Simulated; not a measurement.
Input file for the program:

Input:
```yaml
crystal:
  lattice:
    - [3.8226998653, 0.0, 0.0]
    - [-1.9113499327, 3.3105551944, 0.0]
    - [0.0, 0.0, 6.2607]
  atoms:
    - { symbol: Zn, position: [0.6666666667, 0.3333333333, 0.0] }
    - { symbol: Zn, position: [0.3333333333, 0.6666666667, 0.5] }
    - { symbol: S, position: [0.6666666667, 0.3333333333, 0.6252] }
    - { symbol: S, position: [0.3333333333, 0.6666666667, 0.1252] }
kpoints:
  mp_grid: { grid: [7, 7, 4] }
basis: { xc_grid: 2 }
hamiltonian:
  xc: pbesol
  pseudopotentials: { kind: paw }
scf:
  occupations: { method: gaussian, width: 0.05 }
relax:
  f_tol: 0.02
  max_steps: 150
  cell: {}
output: { eigenvalues: true }
```

Output (shortened):

```
Pseudopotential: Zn, paw, valence charge 12
Pseudopotential: S, paw, valence charge 6
Functional definition: PBEsol
Crystal: 4 atoms, lattice volume = 79.231 Å³
Basis set: ecut = 420 eV, 1545 PW (Γ), exchange–correlation on 54×54×90 points (8 copies of the dense FFT grid, shifted against one another)
Bands: 22, of which v1, the nominal top of the filled ones, is band 18 counted from 1 (17 counted from 0)
Symmetry: 12 space group operations
Space group: P63mc (ITA 186), of the structure as read, at distance tolerance 4.3e-5 Å
k-points: 24 of 196 (time reversal used)
SCF iter   1: F=—  HF=-8334.860955 eV  |F-HF|=—  |Δ(HF+E_count)|=         —  Δρ=5.29e-3  dr2=2.62e-2  ethr=1.77e-3  ⟨swp⟩=5.5  Hψ=2433  notcnv=0
preconditioner: auto → Resta (q_TF=auto, 2.392 Å⁻¹)
SCF iter   2: F=—  HF=-8334.854586 eV  |F-HF|=—  |Δ(HF+E_count)|=   6.37e-3  Δρ=2.00e-3  dr2=5.44e-3  ethr=7.28e-5  ⟨swp⟩=2.5  Hψ=1169  notcnv=0
SCF iter   3: F=—  HF=-8334.853591 eV  |F-HF|=—  |Δ(HF+E_count)|=   9.95e-4  Δρ=1.46e-3  dr2=1.15e-3  ethr=1.51e-5  ⟨swp⟩=2.0  Hψ=924  notcnv=0
SCF iter   4: F=—  HF=-8334.853140 eV  |F-HF|=—  |Δ(HF+E_count)|=   4.51e-4  Δρ=3.87e-4  dr2=1.21e-4  ethr=3.19e-6  ⟨swp⟩=2.0  Hψ=829  notcnv=0
SCF iter   5: F=—  HF=-8334.853199 eV  |F-HF|=—  |Δ(HF+E_count)|=   5.95e-5  Δρ=8.71e-5  dr2=9.47e-6  ethr=3.37e-7  ⟨swp⟩=3.0  Hψ=1002  notcnv=0
SCF iter   6: F=—  HF=-8334.853185 eV  |F-HF|=—  |Δ(HF+E_count)|=   1.41e-5  Δρ=3.91e-5  dr2=1.04e-6  ethr=2.63e-8  ⟨swp⟩=2.0  Hψ=960  notcnv=0
SCF iter   7: F=-8334.853186 eV  HF=-8334.853186 eV  |F-HF|=7.25e-8  |Δ(HF+E_count)|=   1.37e-6  Δρ=7.02e-6  dr2=4.76e-8  ethr=2.78e-10  ⟨swp⟩=3.2  Hψ=2367  notcnv=0
SCF 1 converged in 7 iterations: F = -8334.853186 eV  dr2 = 4.76e-8
relax step   1: F+E_penalty+E_count = -8334.85318640 eV  Δ(F+E_penalty+E_count) = +0.000e0 eV  max|allowed force component| = 2.590e-3 eV/Å  Δτ_max = 0.0000 Å  P = -2.188 GPa  Ω = 79.231 Å³  (7 SCF iters, dr2 threshold 1.00e-7 eV, accepted)
Crystal: 4 atoms, lattice volume = 77.846 Å³
Basis set: ecut = 420 eV, 1521 PW (Γ), exchange–correlation on 54×54×90 points (8 copies of the dense FFT grid, shifted against one another)
iter 1 solved again at ethr=1.27e-6 eV; its pass at ethr=3.10e-3 eV (dr2=4.57e-4 eV) is discarded
SCF iter   1: F=—  HF=-8334.867414 eV  |F-HF|=—  |Δ(HF+E_count)|=         —  Δρ=8.53e-4  dr2=4.62e-4  ethr=1.27e-6  ⟨swp⟩=2.0  Hψ=3017  notcnv=0
preconditioner: auto → Resta (q_TF=auto, 2.399 Å⁻¹)
SCF iter   2: F=—  HF=-8334.867337 eV  |F-HF|=—  |Δ(HF+E_count)|=   7.70e-5  Δρ=3.77e-4  dr2=1.32e-4  ethr=1.27e-6  ⟨swp⟩=2.0  Hψ=923  notcnv=0
SCF iter   3: F=—  HF=-8334.867305 eV  |F-HF|=—  |Δ(HF+E_count)|=   3.17e-5  Δρ=3.31e-4  dr2=4.76e-5  ethr=3.66e-7  ⟨swp⟩=2.0  Hψ=907  notcnv=0
SCF iter   4: F=—  HF=-8334.867289 eV  |F-HF|=—  |Δ(HF+E_count)|=   1.66e-5  Δρ=6.74e-5  dr2=5.13e-6  ethr=1.32e-7  ⟨swp⟩=2.0  Hψ=906  notcnv=0
SCF iter   5: F=—  HF=-8334.867292 eV  |F-HF|=—  |Δ(HF+E_count)|=   3.29e-6  Δρ=2.05e-5  dr2=4.44e-7  ethr=1.42e-8  ⟨swp⟩=2.8  Hψ=983  notcnv=0
SCF iter   6: F=-8334.867293 eV  HF=-8334.867293 eV  |F-HF|=2.77e-8  |Δ(HF+E_count)|=   5.89e-7  Δρ=5.29e-6  dr2=1.68e-8  ethr=1.11e-9  ⟨swp⟩=5.0  Hψ=2379  notcnv=0
SCF 2 converged in 6 iterations: F = -8334.867293 eV  dr2 = 1.68e-8
relax step   2: F+E_penalty+E_count = -8334.86729270 eV  Δ(F+E_penalty+E_count) = -1.411e-2 eV  max|allowed force component| = 4.068e-3 eV/Å  Δτ_max = 0.0008 Å  P = -0.928 GPa  Ω = 77.846 Å³  energy of the carried Pulay correction = +5.173e-4 eV  (6 SCF …
Crystal: 4 atoms, lattice volume = 76.855 Å³
iter 1 solved again at ethr=8.40e-7 eV; its pass at ethr=3.10e-3 eV (dr2=3.02e-4 eV) is discarded
SCF iter   1: F=—  HF=-8334.870514 eV  |F-HF|=—  |Δ(HF+E_count)|=         —  Δρ=6.54e-4  dr2=2.64e-4  ethr=8.40e-7  ⟨swp⟩=2.0  Hψ=2763  notcnv=0
preconditioner: auto → Resta (q_TF=auto, 2.404 Å⁻¹)
SCF iter   2: F=—  HF=-8334.870439 eV  |F-HF|=—  |Δ(HF+E_count)|=   7.50e-5  Δρ=2.84e-4  dr2=7.29e-5  ethr=7.33e-7  ⟨swp⟩=2.0  Hψ=913  notcnv=0
SCF iter   3: F=—  HF=-8334.870437 eV  |F-HF|=—  |Δ(HF+E_count)|=   2.15e-6  Δρ=2.46e-4  dr2=2.64e-5  ethr=2.03e-7  ⟨swp⟩=2.0  Hψ=907  notcnv=0
SCF iter   4: F=—  HF=-8334.870429 eV  |F-HF|=—  |Δ(HF+E_count)|=   8.55e-6  Δρ=5.23e-5  dr2=3.03e-6  ethr=7.35e-8  ⟨swp⟩=2.0  Hψ=906  notcnv=0
SCF iter   5: F=-8334.870431 eV  HF=-8334.870431 eV  |F-HF|=2.63e-7  |Δ(HF+E_count)|=   1.90e-6  Δρ=1.44e-5  dr2=2.32e-7  ethr=1.11e-9  ⟨swp⟩=2.5  Hψ=2126  notcnv=0
SCF 3 converged in 5 iterations: F = -8334.870431 eV  dr2 = 2.32e-7
relax step   3: F+E_penalty+E_count = -8334.87043088 eV  Δ(F+E_penalty+E_count) = -3.138e-3 eV  max|allowed force component| = 3.060e-3 eV/Å  Δτ_max = 0.0009 Å  P = +0.052 GPa  Ω = 76.855 Å³  energy of the carried Pulay correction = +8.931e-4 eV  (5 SCF …
Crystal: 4 atoms, lattice volume = 76.904 Å³
iter 1 solved again at ethr=3.80e-9 eV; its pass at ethr=3.10e-3 eV (dr2=1.37e-6 eV) is discarded
SCF iter   1: F=—  HF=-8334.870452 eV  |F-HF|=—  |Δ(HF+E_count)|=         —  Δρ=5.15e-5  dr2=1.16e-6  ethr=3.80e-9  ⟨swp⟩=2.1  Hψ=2733  notcnv=0
preconditioner: auto → Resta (q_TF=auto, 2.404 Å⁻¹)
SCF iter   2: F=—  HF=-8334.870421 eV  |F-HF|=—  |Δ(HF+E_count)|=   3.06e-5  Δρ=2.30e-5  dr2=2.38e-7  ethr=3.21e-9  ⟨swp⟩=2.7  Hψ=971  notcnv=0
SCF iter   3: F=—  HF=-8334.870421 eV  |F-HF|=—  |Δ(HF+E_count)|=   2.62e-8  Δρ=1.36e-5  dr2=8.00e-8  ethr=6.60e-10  ⟨swp⟩=2.0  Hψ=886  notcnv=0
SCF iter   4: F=—  HF=-8334.870421 eV  |F-HF|=—  |Δ(HF+E_count)|=   1.93e-8  Δρ=3.09e-6  dr2=7.99e-9  ethr=2.22e-11  ⟨swp⟩=3.0  Hψ=2359  notcnv=0
SCF iter   5: F=-8334.870421 eV  HF=-8334.870421 eV  |F-HF|=7.49e-10  |Δ(HF+E_count)|=   7.41e-9  Δρ=6.99e-7  dr2=5.50e-10  ethr=2.22e-11  ⟨swp⟩=4.0  Hψ=1906  notcnv=0
SCF 4 converged in 5 iterations: F = -8334.870421 eV  dr2 = 5.50e-10
relax step   4: F+E_penalty+E_count = -8334.87042136 eV  Δ(F+E_penalty+E_count) = +9.516e-6 eV  max|allowed force component| = 8.688e-4 eV/Å  Δτ_max = 0.0004 Å  P =  0.000 GPa  Ω = 76.904 Å³  energy of the carried Pulay correction = +8.742e-4 eV  (5 SCF …
Crystal: 4 atoms, lattice volume = 76.904 Å³
iter 1 solved again at ethr=1.42e-7 eV; its pass at ethr=3.10e-3 eV (dr2=5.10e-5 eV) is discarded
SCF iter   1: F=—  HF=-8334.869568 eV  |F-HF|=—  |Δ(HF+E_count)|=         —  Δρ=4.22e-5  dr2=3.64e-7  ethr=1.42e-7  ⟨swp⟩=3.0  Hψ=4021  notcnv=0
preconditioner: auto → Resta (q_TF=auto, 2.404 Å⁻¹)
SCF iter   2: F=—  HF=-8334.869539 eV  |F-HF|=—  |Δ(HF+E_count)|=   2.90e-5  Δρ=6.40e-5  dr2=1.55e-6  ethr=1.01e-9  ⟨swp⟩=2.0  Hψ=922  notcnv=0
SCF iter   3: F=—  HF=-8334.869539 eV  |F-HF|=—  |Δ(HF+E_count)|=   8.63e-8  Δρ=1.18e-5  dr2=3.99e-8  ethr=1.01e-9  ⟨swp⟩=2.0  Hψ=912  notcnv=0
SCF iter   4: F=—  HF=-8334.869538 eV  |F-HF|=—  |Δ(HF+E_count)|=   1.11e-7  Δρ=2.34e-6  dr2=1.11e-9  ethr=1.11e-10  ⟨swp⟩=2.0  Hψ=912  notcnv=0
SCF iter   5: F=—  HF=-8334.869538 eV  |F-HF|=—  |Δ(HF+E_count)|=   8.45e-9  Δρ=3.57e-7  dr2=3.19e-11  ethr=1.00e-12  ⟨swp⟩=4.0  Hψ=2631  notcnv=0
SCF iter   6: F=-8334.869538 eV  HF=-8334.869538 eV  |F-HF|=5.46e-12  |Δ(HF+E_count)|=  7.82e-11  Δρ=7.22e-8  dr2=2.40e-12  ethr=1.00e-12  ⟨swp⟩=4.0  Hψ=1908  notcnv=0
SCF 5 converged in 6 iterations: F = -8334.869538 eV  dr2 = 2.40e-12
relax step   5: F+E_penalty+E_count = -8334.86953845 eV  Δ(F+E_penalty+E_count) = +8.829e-4 eV  max|allowed force component| = 8.440e-4 eV/Å  Δτ_max = 0.0000 Å  P = -0.001 GPa  Ω = 76.904 Å³  stress off target by 2.60e-3 GPa  SCF on the basis re-selected at …
basis re-selected at this cell: Δ(F+E_penalty+E_count) = +8.829e-4 eV, ΔP = -0.001 GPa vs the last step
the relaxation is at rest under the 12 symmetry operations that the run kept from its start: a minimum is not shown …
SCF converged after 6 iterations
Free energy (F): -8334.869538 eV
Harris-Foulkes:  -8334.869538 eV  (|F-HF|=5.46e-12)
Internal energy: -8334.869538 eV  (E = F + TS)
E sigma→0 (E₀):  -8334.869538 eV
Fermi energy:    7.124421 eV
--- Per-component energies (eV) ---
  E_band       = 14.359018
  E_kinetic    = 477.336036
  E_local      = -4055.770789  (includes V_loc(G=0)·N_el)
  E_nonlocal   = 1287.799454
  E_hartree    = 1693.836804
  E_xc         = -464.258340
  E_vxc        = -280.671541  (∫ρ·V_xc dr)
  E_paw        = -4750.134947  (= ΣΔE_a)
  E_vpaw       = -802.007048  (= ΣTr[D̂ρ^β])
  E_aug_tail   = -0.000739  (compensation charges beyond the density's cutoff)
  E_ewald      = -2525.395626
  E_core_change = 1.718608  (= ΣΔE_core)
  E_smearing   =  0.000000  (= −TS)
  E_closure    =  0.000000  (closes the sum)
  Σ components = -8334.869538   (vs F -8334.869538, Δ=0.00e0)
  [band-id]    e_kinetic+e_local+e_nonlocal+2·e_hartree+e_vxc+e_vpaw+e_augmentation_tail = 14.358980   (vs E_band 14.359018, Δ=-3.83e-5)
--- Forces (eV/Å), atoms counted from 1 ---
  atom   1  Zn     0.00000000     0.00000000     0.00084421
  atom   2  Zn     0.00000000     0.00000000     0.00084421
  atom   3  S      0.00000000     0.00000000    -0.00084387
  atom   4  S      0.00000000     0.00000000    -0.00084387
  max |Σ_I F_I| component: 6.63e-7 eV/Å
--- Stress (GPa, compression-positive) ---
       -0.002600       0.000000       0.000000
        0.000000      -0.002600       0.000000
        0.000000       0.000000       0.002105
  P = ⅓ Tr σ = -0.0010 GPa (-0.010 kbar)
--- Band table (eV; the first three rows and the last of 24) ---
  k-point 0: bands = ["-7.3194", "-6.3219", "-0.4435", "-0.4269", "-0.4269", "-0.3411", "-0.3411", "0.0401", "0.0401", "0.1235", "0.1235", "0.2665", "0.4978", "5.1092", "5.1092", "5.9579", "6.0467", "6.0467", "8.2013", "9.0650", "12.2188", "12.2188"]
  k-point 1: bands = ["-7.1942", "-6.4937", "-0.4539", "-0.4184", "-0.4184", "-0.3580", "-0.3580", "-0.2282", "0.0555", "0.0555", "0.1146", "0.1146", "1.5173", "4.8198", "5.2358", "5.2358", "5.8972", "5.8972", "9.1206", "9.2199", "12.1651", "12.3141"]
  k-point 2: bands = ["-6.8667", "-6.8667", "-0.4323", "-0.4323", "-0.3923", "-0.3923", "-0.3923", "-0.3923", "0.0883", "0.0883", "0.0883", "0.0883", "3.0793", "3.0793", "5.5551", "5.5551", "5.5551", "5.5551", "9.5443", "9.5443", "12.6779", "12.6779"]
  k-point 23: bands = ["-6.0879", "-6.0879", "-0.3376", "-0.3376", "-0.2484", "-0.2484", "-0.0923", "-0.0923", "0.0652", "0.0652", "0.3698", "0.3698", "1.2347", "1.2347", "3.0435", "3.0435", "4.5877", "4.5877", "10.4106", "10.4106", "12.2814", "12.2814"]
--- Relaxed structure (4 steps of the walk, 4 accepted, 1 SCFs on fresh bases) ---
  F+E_penalty+E_count = -8334.86953845 eV   max|allowed force component| = 8.440e-4 eV/Å   (the final SCF, on the basis selected at the relaxed cell)
  cell:  # Å, volume = 76.9044 Å³
    - [3.7823294009810424, 2.8562669086447304e-11, -3.2361351619102252e-46]
    - [-1.8911647005152572, 3.2755933467160796, 0.0]
    - [-1.3755655442915575e-51, 0.0, 6.207287121042199]
  atoms:
    - { symbol: Zn, position: [0.6666666666666667, 0.3333333333333334, -0.0003193008641597164] }
    - { symbol: Zn, position: [0.33333333333333337, 0.6666666666666667, 0.49968069913584034] }
    - { symbol: S, position: [0.6666666666666667, 0.3333333333333334, 0.6255193008641597] }
    - { symbol: S, position: [0.33333333333333337, 0.6666666666666667, 0.12551930086415974] }
```

Cost: roughly 24 core-seconds on shared cores.

Space group P6_3mc (wurtzite). Symmetry was held in the PBEsol relaxation.

Potentials: the later of the program's two PAW sets.

The program is a plane-wave DFT code.
